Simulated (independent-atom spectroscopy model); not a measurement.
# Angle-resolved photoemission from 3.3 nm TiSi₂ on GaN

Calculated: angle-resolved photoelectron peak ratio of a uniform film on a substrate, with effective attenuation lengths from TPP-2M inelastic mean free paths (nominal band gaps) corrected for elastic scattering by the single-scattering albedo, Dirac-Hartree-Slater cross sections, magic-angle geometry in the dipole approximation. Angles are from the surface normal. Film TiSi₂ (3.72 g/cm³) on GaN (6.15 g/cm³), photon energy 1486.7 eV, peaks Ti 2p3/2 (film) and Ga 2p3/2 (substrate).

Attenuation lengths: 1.90 nm for the film peak in the film, 0.810 nm for the substrate peak in the film and 0.707 nm in the substrate.

The ratio is R = R∞·[1 − exp(−d/(L_f cos θ))]/exp(−d/(L_s cos θ)), with L_f and L_s the first two lengths and R∞ = 0.3127 the ratio of the bulk signals, which holds the third.

```csv
emission angle (°),film/substrate ratio
0,15.2
10,16.3
20,20.2
30,30.0
40,57.3
45,91.1
50,166
```
